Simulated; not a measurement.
Input file for the program:

Input:
```yaml
crystal:
  lattice:
    - [3.5541223718, 0.0, 0.0]
    - [-1.7770611859, 3.0779602621, 0.0]
    - [0.0, 0.0, 6.3353300381]
  atoms:
    - { symbol: Se, position: [0.6666666667, 0.3333333333, 0.7541441939] }
    - { symbol: Ti, position: [0.0, 0.0, 0.0] }
    - { symbol: Se, position: [0.3333333333, 0.6666666667, 0.2458558061] }
    - { symbol: Li, position: [0.0, 0.0, 0.5] }
kpoints:
  mp_grid: { grid: [13, 13, 7] }
basis: { xc_grid: 2 }
hamiltonian:
  xc: pbe
  dispersion: d3bj
  pseudopotentials: { kind: paw }
scf:
  occupations: { method: gaussian, width: 0.05 }
checkpoint: { read: metal.run }
output: { write_density: true, elf: true, volumetric_format: npy }
```

Output (shortened):

```
Pseudopotential: Se, paw, valence charge 16
Pseudopotential: Ti, paw, valence charge 12
Pseudopotential: Li, paw, valence charge 3
Functional definition: PBE
Crystal: 4 atoms, lattice volume = 69.305 Å³
Basis set: ecut = 420 eV, 1323 PW (Γ), exchange–correlation on 48×48×90 points (8 copies of the dense FFT grid, shifted against one another)
Bands: 29, of which v1, the nominal top of the filled ones, is band 24 counted from 1 (23 counted from 0)
Symmetry: 12 space group operations
Space group: P-3m1 (ITA 164), of the structure as read, at distance tolerance 4.1e-5 Å
k-points: 126 of 1183
Stability of the state it starts from, as read at its close in the unpolarized treatment …
iter 1 solved again at ethr=4.69e-8 eV; its pass at ethr=3.10e-3 eV (dr2=2.20e-5 eV) is discarded
SCF iter   1: F=—  HF=-13649.114434 eV  |F-HF|=—  |Δ(HF+E_count)|=         —  Δρ=3.01e-7  dr2=7.19e-11  ethr=4.69e-8  ⟨swp⟩=2.8  Hψ=22386  notcnv=0
preconditioner: auto → Kerker (q_TF=auto, 2.557 Å⁻¹)
SCF iter   2: F=-13649.114434 eV  HF=-13649.114434 eV  |F-HF|=2.18e-11  |Δ(HF+E_count)|=   9.52e-9  Δρ=1.87e-7  dr2=4.51e-11  ethr=1.00e-12  ⟨swp⟩=5.7  Hψ=12504  notcnv=0
SCF 1 converged in 2 iterations: F = -13649.114434 eV  dr2 = 4.51e-11
SCF converged after 2 iterations
Free energy (F): -13649.114434 eV
Harris-Foulkes:  -13649.114434 eV  (|F-HF|=2.18e-11)
Internal energy: -13649.111293 eV  (E = F + TS)
E sigma→0 (E₀):  -13649.112864 eV
Entropy (-TS):   -0.003142 eV (-0.785 meV/atom)
Fermi energy:    10.812554 eV
--- Per-component energies (eV) ---
  E_band       = -961.278950
  E_kinetic    = 536.313742
  E_local      = -5786.267272  (includes V_loc(G=0)·N_el)
  E_nonlocal   = -1217.771150
  E_hartree    = 2793.400781
  E_xc         = -320.022866
  E_vxc        = -336.783705  (∫ρ·V_xc dr)
  E_paw        = -4890.216349  (= ΣΔE_a)
  E_vpaw       = 256.429036  (= ΣTr[D̂ρ^β])
  E_aug_tail   = -0.001090  (compensation charges beyond the density's cutoff)
  E_ewald      = -4762.824562
  E_disp       = -1.722526  (pairwise vdW)
  E_smearing   = -0.003142  (= −TS)
  E_closure    =  0.000000  (closes the sum)
  Σ components = -13649.114434   (vs F -13649.114434, Δ=0.00e0)
  [band-id]    e_kinetic+e_local+e_nonlocal+2·e_hartree+e_vxc+e_vpaw+e_augmentation_tail = -961.278878   (vs E_band -961.278950, Δ=7.19e-5)
--- Band table (eV; the first three rows and the last of 126) ---
  k-point 0: bands = ["-46.9215", "-37.0865", "-37.0865", "-37.0864", "-37.0864", "-37.0819", "-37.0819", "-37.0816", "-37.0816", "-37.0774", "-37.0770", "-35.6296", "-23.1920", "-23.1920", "-23.1233", "-3.8840", "-2.7599", "4.5065", "7.9855", "7.9855", …
  k-point 1: bands = ["-46.9215", "-37.0865", "-37.0865", "-37.0863", "-37.0863", "-37.0819", "-37.0819", "-37.0816", "-37.0816", "-37.0774", "-37.0771", "-35.6296", "-23.1920", "-23.1920", "-23.1233", "-3.8475", "-2.8187", "4.6662", "7.9919", "7.9919", …
  k-point 2: bands = ["-46.9215", "-37.0866", "-37.0866", "-37.0862", "-37.0862", "-37.0819", "-37.0819", "-37.0816", "-37.0816", "-37.0774", "-37.0771", "-35.6296", "-23.1920", "-23.1920", "-23.1233", "-3.7478", "-2.9672", "5.1084", "7.9387", "8.0066", …
  k-point 125: bands = ["-46.9140", "-37.0866", "-37.0863", "-37.0862", "-37.0854", "-37.0818", "-37.0815", "-37.0813", "-37.0812", "-37.0763", "-37.0763", "-35.6261", "-23.2571", "-23.2441", "-23.1012", "-2.2673", "-2.2278", "5.4484", "5.5792", "6.0337", …
```

Cost: very roughly 10 core-seconds on shared cores.

A made-up cell: these elements were put on the sites of a structure type; the Crystallography Open Database copy checked does not list it. Whether it is the stable phase at ambient conditions was not checked. Symmetry was held in the PBE+D3(BJ) relaxation; of distortions, only those at the zone centre were tested. The run is not spin-polarised. With an odd number of electrons in the cell and no spin polarisation, the count alone makes it a metal. Scalar-relativistic: spin–orbit coupling is off unless named, which matters more the heavier the elements.

Potentials: the later of the program's two PAW sets.

The program is a plane-wave DFT code.
